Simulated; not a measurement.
AgI:
```yaml
crystal:
  lattice:
    - [4.65026, 0.00000, 0.00000]
    - [-2.32513, 4.02724, 0.00000]
    - [0.00000, 0.00000, 7.59545]
  atoms:
    - { symbol: Ag, position: [0.33333, 0.66667, 0.00238] }
    - { symbol: Ag, position: [0.66667, 0.33333, 0.50238] }
    - { symbol: I, position: [0.33333, 0.66667, 0.37752] }
    - { symbol: I, position: [0.66667, 0.33333, 0.87752] }
```

x, y and z are the axes in which the lattice vectors are written.

Task: Give the proper piezoelectric stress tensor with relaxed ions from the unnamed program at the r²SCAN level (PAW).

Result: In C/m², rows x, y, z, Voigt columns; mesh uncertainty up to 0.00.
```
 0.00   0.00   0.00   0.00  -0.11   0.00
 0.00   0.00   0.00  -0.11   0.00   0.00
-0.13  -0.13   0.23   0.00   0.00   0.00
```

The elastic tensor of the same run (GPa):

```
35.6  26.4  24.2   0.0   0.0   0.0
26.4  35.6  24.2   0.0   0.0   0.0
24.2  24.2  40.4   0.0   0.0   0.0
 0.0   0.0   0.0   4.2   0.0   0.0
 0.0   0.0   0.0   0.0   4.2   0.0
 0.0   0.0   0.0   0.0   0.0   4.6
```

Task: Convert to strain constants d = e·S.

Result: In pC/N:
```
  0.0    0.0    0.0    0.0  -26.8    0.0
  0.0    0.0    0.0  -26.8    0.0    0.0
 -8.0   -8.0   15.3    0.0    0.0    0.0
```

Space group P6_3mc (wurtzite). Symmetry was held in the r²SCAN relaxation; of distortions, only those at the zone centre were tested. The run is not spin-polarised. Spin–orbit coupling is left out wherever it is not named.

Potentials: the earlier of the program's two PAW sets.
